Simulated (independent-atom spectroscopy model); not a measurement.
Electron backscattering and penetration of NdTe₃

Material: NdTe₃, density 7.092 g/cm³ (from a cell in the Crystallography Open Database). Monte Carlo simulation with 6000 electron tracks, free-atom Dirac elastic cross sections and the Joy-Luo stopping power; no straggling, secondaries or channelling.

Beam tilt 60° from the normal.

| beam (keV) | backscatter coefficient | mean exit energy / beam energy | depth holding 99 % of tracks (nm) | median deposition depth (nm) | radius holding 90 % of exits (nm) |
| --- | --- | --- | --- | --- | --- |
| 5 | 0.57 | 0.78 | 150 | 36 | 84 |
| 20 | 0.59 | 0.82 | 1300 | 330 | 700 |
| 50 | 0.59 | 0.83 | 5700 | 1500 | 3000 |

Run: 1.9 s of CPU time on 1 thread of Intel(R) Xeon(R) Processor @ 2.60GHz (shared host), peak memory 0.87 GiB.
